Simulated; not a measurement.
Fe₃C:
```yaml
crystal:
  lattice:
    - [4.57142, 0.00000, 0.00000]
    - [-2.28571, 3.95897, 0.00000]
    - [0.00000, 0.00000, 4.24136]
  atoms:
    - { symbol: Fe, position: [0.00000, 0.68043, 0.50000] }
    - { symbol: Fe, position: [0.31957, 0.00000, 0.00000] }
    - { symbol: Fe, position: [0.31957, 0.31957, 0.50000] }
    - { symbol: Fe, position: [0.00000, 0.31957, 0.00000] }
    - { symbol: Fe, position: [0.68043, 0.00000, 0.50000] }
    - { symbol: Fe, position: [0.68043, 0.68043, 0.00000] }
    - { symbol: C, position: [0.66667, 0.33333, 0.75000] }
    - { symbol: C, position: [0.33333, 0.66667, 0.25000] }
```

Relaxed with PBEsol. The run started spin-polarised and ended ferromagnetic.

Which orbitals make up the states near the Fermi level in PBEsol in a plane-wave PAW code?

Within 0.5 eV of the Fermi level: Fe 3d 89 %. Projections are on Löwdin-orthogonalised atomic valence shells; empty p or d shells of many metals are not among them.

Tabulate the density of states.

States/eV per cell of 8 atoms, in 0.25 eV bins, energy from the Fermi level.

```csv
E (eV),total,Fe 3d,C 2p,Fe 4s
-7.85,0.21,0.06,0.08,0.06
-7.60,0.90,0.26,0.35,0.25
-7.35,1.93,0.59,0.77,0.50
-7.10,3.25,1.08,1.35,0.71
-6.85,4.85,1.66,2.12,0.93
-6.60,3.88,1.26,1.80,0.68
-6.35,4.94,2.01,2.16,0.60
-6.10,4.04,1.76,1.74,0.40
-5.85,4.72,1.95,2.12,0.47
-5.60,4.79,2.26,2.09,0.29
-5.35,5.55,2.78,2.36,0.26
-5.10,3.17,1.49,1.48,0.11
-4.85,3.57,1.62,1.72,0.13
-4.60,3.54,1.96,1.30,0.20
-4.35,1.71,1.27,0.25,0.16
-4.10,5.80,5.04,0.23,0.40
-3.85,7.06,6.00,0.27,0.58
-3.60,5.78,4.62,0.25,0.69
-3.35,7.03,5.91,0.26,0.61
-3.10,8.85,7.46,0.34,0.74
-2.85,12.88,11.25,0.41,0.79
-2.60,9.55,8.38,0.15,0.58
-2.35,11.45,10.44,0.15,0.43
-2.10,7.53,6.77,0.13,0.28
-1.85,10.91,9.92,0.21,0.36
-1.60,9.79,8.98,0.23,0.20
-1.35,12.65,12.11,0.24,0.14
-1.10,10.53,10.14,0.17,0.11
-0.85,14.14,13.58,0.20,0.18
-0.60,12.20,11.68,0.14,0.17
-0.35,4.91,4.44,0.17,0.15
-0.10,6.58,5.86,0.24,0.22
0.15,6.41,5.60,0.29,0.23
0.40,8.02,7.16,0.43,0.20
0.65,9.08,8.14,0.54,0.17
0.90,9.01,8.16,0.46,0.16
1.15,7.45,6.85,0.31,0.12
1.40,8.12,7.46,0.36,0.13
1.65,3.95,3.18,0.45,0.15
1.90,4.09,3.14,0.49,0.21
2.15,4.02,2.65,0.89,0.22
2.40,2.83,1.69,0.76,0.16
2.65,3.47,1.74,1.20,0.26
2.90,3.99,1.93,1.44,0.29
3.15,1.90,0.83,0.69,0.13
3.40,2.78,1.30,0.95,0.20
3.65,2.34,1.03,0.80,0.18
3.90,3.47,1.59,1.16,0.31
4.15,4.14,1.85,1.38,0.39
4.40,2.16,0.76,0.70,0.28
4.65,1.81,0.56,0.50,0.31
```

Space group P6_322. The first step of the workflow began from a Materials Project structure, measured or hypothetical; the Crystallography Open Database copy checked does not list it. COD files the formula under space group No. 62, so this cell is another polymorph or a model. Whether it is the stable phase at ambient conditions was not checked. The PBEsol relaxation kept the symmetry of its start; its stability against distortions is not shown here. Magnetic state: ferromagnetic, chosen from 5 collinear starts compared on coarse meshes (ties went to the first, and starts can fall back to one state), not a proven ground state.

Potentials: the later of the program's two PAW sets.
